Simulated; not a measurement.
A: K2S (anti-fluorite), a = b = c = 7.4063 Å, α = β = γ = 90.00°
B: ZnSe (zinc blende), a = b = c = 5.666 Å, α = β = γ = 90.00°
C: ZrO2 (fluorite), a = b = c = 5.0893 Å, α = β = γ = 90.00°

Scan: energy against volume (even scaling of the relaxed cell, symmetry kept). One method and one kind of scan serve all of them; meshes and ranges differ. All were relaxed with their symmetry unable to fall. This is a high-temperature form of ZrO2. ZrO2 is run without spin polarisation.

Q: Order them by bulk modulus (fitted) (highest first) at the level r2SCAN (plane waves to 500 eV, PAW, scalar-relativistic).

A: C (257 GPa), B (65.3 GPa), A (20.2 GPa)

(Under strain, the slope of the energy per volume gives the stress and its curvature an elastic modulus.)
